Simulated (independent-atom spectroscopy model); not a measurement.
# Angle-resolved photoemission from 0.39 nm WS₂ on InP

Calculated: angle-resolved photoelectron peak ratio of a uniform film on a substrate, with effective attenuation lengths from TPP-2M inelastic mean free paths (nominal band gaps) corrected for elastic scattering by the single-scattering albedo, Dirac-Hartree-Slater cross sections, magic-angle geometry in the dipole approximation. Angles are from the surface normal. Film WS₂ (7.18 g/cm³) on InP (4.81 g/cm³), photon energy 1486.7 eV, peaks W 4d5/2 (film) and In 3d5/2 (substrate).

Attenuation lengths: 1.83 nm for the film peak in the film, 1.58 nm for the substrate peak in the film and 1.98 nm in the substrate.

The ratio is R = R∞·[1 − exp(−d/(L_f cos θ))]/exp(−d/(L_s cos θ)), with L_f and L_s the first two lengths and R∞ = 0.5959 the ratio of the bulk signals, which holds the third.

```csv
emission angle (°),film/substrate ratio
0,0.147
10,0.149
20,0.158
30,0.173
40,0.200
45,0.220
50,0.247
55,0.285
```
